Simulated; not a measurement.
A generated cell, not matched to a known phase here, of ZnGe3S4: P-4m2 (No. 115), tP8; a = 4.0282 Å, b = 4.0282 Å, c = 12.7142 Å, α = 90.00°, β = 90.00°, γ = 90.00°; S 2g (0.000, 0.500, 0.367); S 2g (0.500, 0.000, 0.101); Zn 1a (0.000, 0.000, 0.000); Ge 2f (0.500, 0.500, 0.234); Ge 1d (0.000, 0.000, 0.500). Level of theory: PBE (plane waves to 420 eV, PAW, scalar-relativistic). Element references, the lowest calculated here: Ge (Fd-3m), S (Fddd), Zn (P6₃/mmc).

Q: Estimate the formation energy of this P-4m2 form of ZnGe3S4 from the elements that PBE returns for this input.

A: -0.15 eV/atom.

A lower structure of this composition may exist.

Static energies, no anion corrections, no zero-point energy. Values are rounded to 0.01 eV/atom. Not shown to be the ambient phase of their composition (a lower form may be missing, and a cell relaxed within its start's symmetry can be a saddle point): ZnGe3S4 (P-4m2). The compounds carry no spin polarisation.
